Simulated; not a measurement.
AlN (rock salt, Fm-3m) at seven volumes, the unnamed program at the PBEsol level (PAW), scaled uniformly. One row is withheld.

| V (Å³/atom) | P (GPa) | gap on the k-mesh (eV) |
|---|---|---|
| 7.526 | 29.80 | 4.95 |
| 7.774 | 18.35 | 5.02 |
| 8.022 | 8.49 | 4.85 |
| 8.270 | 0.00 | 4.55 |
| 8.518 | -7.32 | 4.27 |
| 8.766 | -13.63 | 4.01 |
| 9.014 | ? | ? |

Question: Fit the shown pressures and predict the withheld one.

Answer: P = (3/2)B₀(x^(7/2) − x^(5/2))[1 + (3/4)(B′ − 4)(x − 1)] with x = (V₀/V)^(2/3). Least squares on the six rows gives V₀ = 8.270 Å³/atom, B₀ = 263 GPa, B′ = 3.94. At V = 9.014, x = 0.9442 and P = -19.12 GPa. The run itself gave -19.05 GPa.

Question: Do the same for the gap.

Answer: A parabola in y = ln(V/V₀) gives E_g = 4.60 + (-8.3)y + (-44)y² eV; at y = 0.0861 that is 3.56 eV. The run gave 3.76 eV, so one smooth curve does not hold; the edges may move to other bands or points.

This is a known high-pressure phase of the composition, relaxed here at zero pressure and then scaled; all rows are static, without temperature. The cell was relaxed with PBEsol under the symmetry of its start; phonons on a q-mesh show no instability. The volume moved by -16 % from the start of the relaxation, a trigonal cell that turned into rock salt.

Potentials: the earlier of the program's two PAW sets. The files were generated under PBE; for other functionals the program regenerates the frozen cores, and for LDA and PBEsol the local potential too.
